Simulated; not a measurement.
W2Cl2N:
```yaml
crystal:
  lattice:
    - [3.10916, 0.00000, 0.00000]
    - [-1.55458, 2.69261, 0.00000]
    - [0.00000, 0.00000, 38.00000]
  atoms:
    - { symbol: Cl, position: [0.00000, 0.00000, 0.42060] }
    - { symbol: W, position: [0.66667, 0.33333, 0.47019] }
    - { symbol: N, position: [0.00000, 0.00000, 0.50000] }
    - { symbol: W, position: [0.33333, 0.66667, 0.52981] }
    - { symbol: Cl, position: [0.00000, 0.00000, 0.57940] }
```
Free-standing layer in the xy plane with vacuum along z and no interaction between images.

Relaxed with r²SCAN+D4. Special points in fractions of this cell's reciprocal vectors: Γ (0.000, 0.000, 0.000); M (0.500, 0.000, 0.000); K (0.333, 0.333, 0.000).

Q: List the band energies nearest the Fermi level at these points for r²SCAN+D4 (plane waves, PAW).

A: In eV from the Fermi level; about four levels below and three above (degenerate sets whole), none deeper than 8.9 eV; points with the same levels are listed once.

```json
[
 {"k": "Γ", "below": "-1.50 -1.50 -0.77 -0.77", "above": "0.03 0.27 1.07 1.07"},
 {"k": "M", "below": "-4.74 -4.70 -4.51 -0.68", "above": "0.33 0.55 0.79"},
 {"k": "K", "below": "-6.54 -5.70 -2.75 -2.75", "above": "0.04 0.27 0.27"}
]
```

Space group P-3m1 (M2XT2 MXene (hcp sites)-type). The layer was typed in or built on a layer type; whether it exists free-standing was not checked. The r²SCAN+D4 relaxation kept the symmetry of its start; its stability against distortions is not shown here. The workflow began spin-polarised and lost its moments. Spin–orbit coupling is left out wherever it is not named.

Potentials: the later of the program's two PAW sets.
